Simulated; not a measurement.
Input and command of a calculation (plane waves; scalar-relativistic PAW potentials unless the input names others):

```yaml
crystal:
  lattice:
    - [-2.039032112, 2.039032112, 4.4282166905]
    - [2.039032112, -2.039032112, 4.4282166905]
    - [2.039032112, 2.039032112, -4.4282166905]
  atoms:
    - { symbol: Ti, position: [0.75, 0.25, 0.5] }
    - { symbol: Ti, position: [0.25, 0.75, 0.5] }
    - { symbol: Ti, position: [0.5, 0.5, 0.0] }
    - { symbol: Tl, position: [0.0, 0.0, 0.0] }
basis:
  ecutwfc: 420
kpoints:
  mp_grid: { grid: [14, 14, 14] }
hamiltonian:
  xc: pbe96
scf:
  occupations: { method: gaussian, width: 0.1 }
  max_iter: 100
output:
  forces: true
  eigenvalues: true
  stress: true
```

```bash
dft run input.yaml --threads 1 --pin off --max-ram 2560MiB --backend cpu --events-out ev --progress --plain --runs-dir out
```

What will the program do with this input?

The program refuses it, because of an unknown functional (hamiltonian.xc: "pbe" → "pbe96"). With the sound run's settings it is accepted.

Abridged log:
```
Error: YAML parse error: error: line 16 column 7: hamiltonian.xc: unknown variant `pbe96`, expected one of `lda`, `lda-pw`, `pw92`, `pbe`, `pbesol`, `rpbe`, `revpbe`, `blyp`, `pbe0`, `revpbe0`, `b3lyp`, `b3lyp5`, `hse06`, `wpbeh`, `hiss`, `lc_wpbe`, `cam_b3lyp`, `hf`, `r2scan`, `r2scanh`, `r2scan0`, `r2scan50`
  --> <input>:16:7
   |
14 |   mp_grid: { grid: [14, 14, 14] }
15 | hamiltonian:
16 |   xc: pbe96
   |       ^ hamiltonian.xc: unknown variant `pbe96`, expected one of `lda`, `lda-pw`, `pw92`, `pbe`, `pbesol`, `rpbe`, `revpbe`, `blyp`, `pbe0`, `revpbe0`, `b3lyp`, `b3lyp5`, `hse06`, `wpbeh`, `hiss`, `lc_wpbe`, `cam_b3lyp`, `hf`, `r2scan`, `r2scanh`, `r2scan0`, `r2scan50`
17 | scf:
18 |   occupations: { method: gaussian, width: 0.1 }
   |
```